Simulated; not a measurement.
A run. Input:

Input:
```yaml
crystal:
  lattice:
    - [4.3488971504, 0.0, 0.0]
    - [-2.1744485752, 3.7662554107, 0.0]
    - [0.0, 0.0, 8.3706221802]
  atoms:
    - { symbol: B, position: [0.7676886558, 0.6015614299, 0.7747914952] }
    - { symbol: B, position: [0.3984385701, 0.1661272259, 0.1081248286] }
    - { symbol: B, position: [0.8338727741, 0.2323113442, 0.4414581619] }
    - { symbol: B, position: [0.6015614299, 0.7676886558, 0.2252085048] }
    - { symbol: B, position: [0.1661272259, 0.3984385701, 0.8918751714] }
    - { symbol: B, position: [0.2323113442, 0.8338727741, 0.5585418381] }
    - { symbol: O, position: [0.146974768, 0.5491379067, 0.4602718441] }
    - { symbol: O, position: [0.4508620933, 0.5978368612, 0.7936051775] }
    - { symbol: O, position: [0.4021631388, 0.853025232, 0.1269385108] }
    - { symbol: O, position: [0.5491379067, 0.146974768, 0.5397281559] }
    - { symbol: O, position: [0.5978368612, 0.4508620933, 0.2063948225] }
    - { symbol: O, position: [0.853025232, 0.4021631388, 0.8730614892] }
    - { symbol: O, position: [0.0, 0.840841962, 0.6666666667] }
    - { symbol: O, position: [0.159158038, 0.159158038, 0.0] }
    - { symbol: O, position: [0.840841962, 0.0, 0.3333333333] }
kpoints:
  mp_grid: { grid: [7, 7, 4] }
hamiltonian:
  xc: pbesol
  pseudopotentials: { kind: paw }
scf:
  occupations: { method: fixed }
elastic: { mode: relaxed_ion, stencil: two_point, amplitude: 0.005, f_tol: 0.0005 }
output: { polarization: {} }
```

Output (shortened):

```
Pseudopotential: B, paw, valence charge 3
Pseudopotential: O, paw, valence charge 6
Functional definition: PBEsol
Crystal: 15 atoms, lattice volume = 137.103 Å³
Basis set: ecut = 420 eV, 2685 PW (Γ), exchange–correlation on 60×60×120 points (8 copies of the dense FFT grid, shifted against one another)
Bands: 51, of which v1, the nominal top of the filled ones, is band 36 counted from 1 (35 counted from 0)
Symmetry: 6 space group operations
Space group: P3121 (ITA 152), of the structure as read, at distance tolerance 5.2e-5 Å
k-points: 28 of 196 (time reversal used)
SCF 1 converged in 12 iterations: F = -5976.922997 eV  dr2 = 1.45e-14
relax step   1: F+E_penalty+E_count = -5976.92299653 eV  Δ(F+E_penalty+E_count) = +0.000e0 eV  max|allowed force component| = 1.469e-3 eV/Å  Δτ_max = 0.0000 Å  (12 SCF iters, accepted)
Crystal: 15 atoms, lattice volume = 137.103 Å³
SCF 2 converged in 9 iterations: F = -5976.922997 eV  dr2 = 2.04e-14
relax step   2: F+E_penalty+E_count = -5976.92299678 eV  Δ(F+E_penalty+E_count) = -2.502e-7 eV  max|allowed force component| = 6.794e-4 eV/Å  Δτ_max = 0.0001 Å  (9 SCF iters, accepted)
Crystal: 15 atoms, lattice volume = 137.103 Å³
SCF 3 converged in 7 iterations: F = -5976.922997 eV  dr2 = 6.35e-14
relax step   3: F+E_penalty+E_count = -5976.92299684 eV  Δ(F+E_penalty+E_count) = -6.065e-8 eV  max|allowed force component| = 2.023e-4 eV/Å  Δτ_max = 0.0000 Å  (7 SCF iters, accepted)
Crystal: 15 atoms, lattice volume = 137.103 Å³
SCF 4 converged in 10 iterations: F = -5976.922997 eV  dr2 = 3.01e-16
Crystal: 15 atoms, lattice volume = 136.417 Å³
Symmetry: 2 space group operations
k-points: 60 of 196 (time reversal used)
SCF 5 converged in 13 iterations: F = -5976.918314 eV  dr2 = 3.84e-14
relax step   1: F+E_penalty+E_count = -5976.91831448 eV  Δ(F+E_penalty+E_count) = +0.000e0 eV  max|allowed force component| = 1.478e-1 eV/Å  Δτ_max = 0.0000 Å  (13 SCF iters, accepted)
Crystal: 15 atoms, lattice volume = 136.417 Å³
SCF 6 converged in 12 iterations: F = -5976.920548 eV  dr2 = 8.97e-15
relax step   2: F+E_penalty+E_count = -5976.92054802 eV  Δ(F+E_penalty+E_count) = -2.234e-3 eV  max|allowed force component| = 7.745e-2 eV/Å  Δτ_max = 0.0078 Å  (12 SCF iters, accepted)
Crystal: 15 atoms, lattice volume = 136.417 Å³
SCF 7 converged in 12 iterations: F = -5976.921326 eV  dr2 = 1.43e-14
relax step   3: F+E_penalty+E_count = -5976.92132604 eV  Δ(F+E_penalty+E_count) = -7.780e-4 eV  max|allowed force component| = 1.057e-2 eV/Å  Δτ_max = 0.0084 Å  (12 SCF iters, accepted)
Crystal: 15 atoms, lattice volume = 136.417 Å³
SCF 8 converged in 10 iterations: F = -5976.921340 eV  dr2 = 2.06e-14
relax step   4: F+E_penalty+E_count = -5976.92134005 eV  Δ(F+E_penalty+E_count) = -1.401e-5 eV  max|allowed force component| = 7.954e-3 eV/Å  Δτ_max = 0.0008 Å  (10 SCF iters, accepted)
Crystal: 15 atoms, lattice volume = 136.417 Å³
SCF 9 converged in 10 iterations: F = -5976.921345 eV  dr2 = 5.64e-15
relax step   5: F+E_penalty+E_count = -5976.92134479 eV  Δ(F+E_penalty+E_count) = -4.744e-6 eV  max|allowed force component| = 7.415e-4 eV/Å  Δτ_max = 0.0007 Å  (10 SCF iters, accepted)
Crystal: 15 atoms, lattice volume = 136.417 Å³
SCF 10 converged in 8 iterations: F = -5976.921345 eV  dr2 = 2.09e-14
relax step   6: F+E_penalty+E_count = -5976.92134494 eV  Δ(F+E_penalty+E_count) = -1.470e-7 eV  max|allowed force component| = 1.496e-4 eV/Å  Δτ_max = 0.0001 Å  (8 SCF iters, accepted)
[...]
Stability not checked: this state was not tested for a lower state beside it, because too few of the mixer's solves of this state at the end of the SCF gave a …
Free energy (F): -5976.922997 eV
Harris-Foulkes:  -5976.922997 eV  (|F-HF|=9.09e-13)
Internal energy: -5976.922997 eV  (E = F + TS)
E sigma→0 (E₀):  -5976.922997 eV
Fermi energy:    2.536350 eV
--- Per-component energies (eV) ---
  E_band       = -323.160070
  E_kinetic    = 1879.141305
  E_local      = -4079.845579  (includes V_loc(G=0)·N_el)
  E_nonlocal   = 509.130138
  E_hartree    = 1388.420338
  E_xc         = -839.582934
  E_vxc        = -1059.263158  (∫ρ·V_xc dr)
  E_paw        = -1833.913355  (= ΣΔE_a)
  E_vpaw       = -349.186407  (= ΣTr[D̂ρ^β])
  E_aug_tail   = 0.022955  (compensation charges beyond the density's cutoff)
  E_ewald      = -3000.701721
  E_core_change = 0.405857  (= ΣΔE_core)
  E_smearing   =  0.000000  (= −TS)
  E_closure    =  0.000000  (closes the sum)
  Σ components = -5976.922997   (vs F -5976.922997, Δ=0.00e0)
--- Forces (eV/Å), atoms counted from 1 ---
  atom   1  B     -0.00012385     0.00003799     0.00018722
  atom   2  B      0.00002902    -0.00012626     0.00018722
  atom   3  B      0.00009483     0.00008826     0.00018722
  atom   4  B      0.00009483    -0.00008826    -0.00018722
  atom   5  B     -0.00012385    -0.00003799    -0.00018722
  atom   6  B      0.00002902     0.00012626    -0.00018722
  atom   7  O     -0.00003334    -0.00001161    -0.00007501
  atom   8  O      0.00002673    -0.00002307    -0.00007501
  atom   9  O      0.00000661     0.00003468    -0.00007501
  atom  10  O      0.00000661    -0.00003468     0.00007501
  atom  11  O     -0.00003334     0.00001161     0.00007501
  atom  12  O      0.00002673     0.00002307     0.00007501
  atom  13  O      0.00010117    -0.00017523     0.00000000
  atom  14  O      0.00010117     0.00017523     0.00000000
  atom  15  O     -0.00020233     0.00000000     0.00000000
  max |Σ_I F_I| component: 1.67e-16 eV/Å
--- Stress (GPa, compression-positive) ---
        0.007794       0.000000       0.000000
        0.000000       0.007794       0.000000
        0.000000       0.000000       0.012703
  P = ⅓ Tr σ = 0.0094 GPa (0.094 kbar)
--- Band table (eV; the first three rows and the last of 28) ---
  k-point 0: bands = ["-17.2898", "-16.6178", "-16.6178", "-15.2359", "-15.2359", "-14.7979", "-14.7979", "-14.7899", "-14.7374", "-6.0700", "-5.4879", "-5.4879", "-4.4058", "-4.4058", "-3.6253", "-3.5898", "-2.8978", "-2.8978", "-1.2764", "-1.2764", …
  k-point 1: bands = ["-17.2428", "-16.8900", "-16.3297", "-15.4827", "-15.0214", "-14.8007", "-14.7942", "-14.7932", "-14.7660", "-6.0328", "-5.7362", "-5.2055", "-4.6009", "-4.2356", "-3.8545", "-3.3420", "-2.9537", "-2.8996", "-1.6318", "-0.8166", …
  k-point 2: bands = ["-17.1056", "-17.1056", "-16.1603", "-15.6371", "-14.8654", "-14.8654", "-14.8017", "-14.7899", "-14.7899", "-5.9212", "-5.9212", "-5.0046", "-4.7644", "-4.0612", "-4.0612", "-3.1071", "-3.1071", "-2.9069", "-1.7655", "-0.5068", …
  k-point 27: bands = ["-16.6152", "-16.4023", "-16.1640", "-15.7783", "-15.6048", "-15.3434", "-14.9328", "-14.9276", "-14.8495", "-5.8782", "-5.4704", "-5.2757", "-4.2928", "-4.0391", "-3.6060", "-3.1351", "-2.6203", "-2.5656", "-1.7255", "-1.5067", …
--- Elastic constants: 3 strain directions × 2 members + reference (group order 6) ---
  dense FFT box of the reference and of every strained cell: 30×30×60
  strains applied: 11, 33, 23; error gains …
  reference relaxed by the batch: 3 steps …
  largest displacement 8.4e-5 Å; the constants are those of the deck's cell at these positions:
  atoms:
    - { symbol: B, position: [0.7676795074427103, 0.6015399827920883, 0.7747899014234424] }
    - { symbol: B, position: [0.39846001720791174, 0.16613952465062212, 0.1081232347567757] }
    - { symbol: B, position: [0.8338604753493779, 0.2323204925572897, 0.44145656809010897] }
    - { symbol: B, position: [0.6015399827920883, 0.7676795074427104, 0.22521009857655766] }
    - { symbol: B, position: [0.16613952465062215, 0.39846001720791185, 0.8918767652432245] }
    - { symbol: B, position: [0.2323204925572897, 0.833860475349378, 0.5585434319098911] }
    - { symbol: O, position: [0.14696834470206874, 0.5491365376834227, 0.46026768281190616] }
    - { symbol: O, position: [0.4508634623165772, 0.597831807018646, 0.7936010161452395] }
    - { symbol: O, position: [0.40216819298135403, 0.8530316552979312, 0.12693434947857277] }
    - { symbol: O, position: [0.5491365376834229, 0.14696834470206876, 0.539732317188094] }
    - { symbol: O, position: [0.597831807018646, 0.4508634623165772, 0.20639898385476058] }
    - { symbol: O, position: [0.8530316552979312, 0.4021681929813541, 0.8730656505214274] }
    - { symbol: O, position: [0.0, 0.8408227024342172, 0.6666666666666667] }
    - { symbol: O, position: [0.1591772975657829, 0.1591772975657829, 0.0] }
    - { symbol: O, position: [0.8408227024342172, 0.0, 0.33333333333333337] }
  C = ∂σ_k/∂η_j (tension-positive GPa; Voigt order 11 22 33 23 13 12):
       158.933     41.536      5.099    -10.344      0.000      0.000
        41.536    158.933      5.099     10.344      0.000      0.000
         5.065      5.065     49.558      0.000      0.000      0.000
       -10.362     10.362      0.000     41.299      0.000      0.000
         0.000      0.000      0.000      0.000     41.299    -10.362
         0.000      0.000      0.000      0.000    -10.344     58.699
  reference stress σ⁰ (GPa):     -0.008     -0.008     -0.013      0.000      0.000      0.000
  moduli (Voigt/Reuss/Hill, GPa): K = 52.31/35.39/43.85   G = 49.31/42.35/45.83   E = 101.96   ν = 0.112
  mechanically stable: yes (min eigenvalue of sym C = 36.48 GPa)
  e, the proper piezoelectric tensor (elastic.mode: relaxed_ion; C/m²; rows x y z; Voigt order 11 22 33 23 13 12):
      -0.22916    0.22916    0.00000    0.10182    0.00000    0.00000
       0.00000    0.00000    0.00000    0.00000   -0.10182    0.22916
       0.00000    0.00000    0.00000    0.00000    0.00000    0.00000
  ±, each entry's uncertainty from the finite density of the strings (C/m²), an estimate: the size of the correction for it that the entry includes:
       0.00165    0.00165    0.00000    0.00057    0.00000    0.00000
       0.00000    0.00000    0.00000    0.00000    0.00057    0.00165
       0.00000    0.00000    0.00000    0.00000    0.00000    0.00000
  strain η (Voigt 11):  stress-route row diagonal C_11 = 158.93 GPa, energy-path curvature d²(F+E_count+ΔE)/dδ²/Ω₀ = 158.82 GPa
         δ    σ_11 (GPa)             F (eV)   n_scf  n_hpsi   n_pw
    -5.000e-3      -0.8188       -5976.9213449       9   49892   2685   relax 6 steps, max|allowed force component| 1.50e-4 eV/Å
     5.000e-3       0.7705       -5976.9214834       7   41512   2736   relax 6 steps, max|allowed force component| 1.09e-4 eV/Å
  strain η (Voigt 33):  stress-route row diagonal C_33 = 49.56 GPa, energy-path curvature d²(F+E_count+ΔE)/dδ²/Ω₀ = 48.94 GPa
         δ    σ_33 (GPa)             F (eV)   n_scf  n_hpsi   n_pw
    -5.000e-3      -0.2698       -5976.9226260       9   20557   2704   relax 6 steps, max|allowed force component| 7.30e-5 eV/Å
     5.000e-3       0.2258       -5976.9224959       8   20324   2776   relax 6 steps, max|allowed force component| 8.83e-5 eV/Å
  strain η (Voigt 23):  stress-route row diagonal C_44 = 41.30 GPa, energy-path curvature d²(F+E_count+ΔE)/dδ²/Ω₀ = 41.18 GPa
         δ    σ_23 (GPa)             F (eV)   n_scf  n_hpsi   n_pw
    -5.000e-3      -0.2096       -5976.9227124       7   42329   2726   relax 5 steps, max|allowed force component| 3.23e-4 eV/Å
     5.000e-3       0.2034       -5976.9227261       7   42237   2726   relax 6 steps, max|allowed force component| 1.28e-4 eV/Å
--- Formal polarisation (Berry phase): one branch of a lattice of values; only differences between neighbouring runs are physical ---
  axis  mesh            electronic          ionic      p = total  spread (rad)  least overlap  resolved gap  δp at fixed H ≤   (phases in cycles; p mod 1 …
  b1    7×7×4           0.00000000    33.00000000    33.00000000      0.001631         0.9775        6.6223           4.4e-6
  b2    7×7×4           0.00000000    33.00000000    33.00000000      0.001631         0.9775        6.6223           4.3e-6
  b3    7×7×4           0.00000000    33.00000000    33.00000000      0.000145         0.9860        6.6223           2.1e-6
  quantum along a1:   0.03171995 e/Å² =    50.820962 µC/cm²
  quantum along a2:   0.03171995 e/Å² =    50.820962 µC/cm²
  quantum along a3:   0.06105357 e/Å² =    97.818610 µC/cm²
  P = (  0.52337917,   0.90651932,   2.01476795) e/Å² = (  838.545880,  1452.404069,  3228.014138) µC/cm²  (mod the quanta)
```

Cost: very roughly 30 core-minutes on shared cores.

Space group P3_121. The workflow started from a Materials Project entry (that database holds measured and hypothetical structures alike); the Crystallography Open Database files this formula in space group No. 152, but the cells were not matched. Its standing as an ambient phase is unchecked. Symmetry was held in the PBEsol relaxation; its stability against distortions is not shown here.

Potentials: the later of the program's two PAW sets.

The program is a plane-wave DFT code.
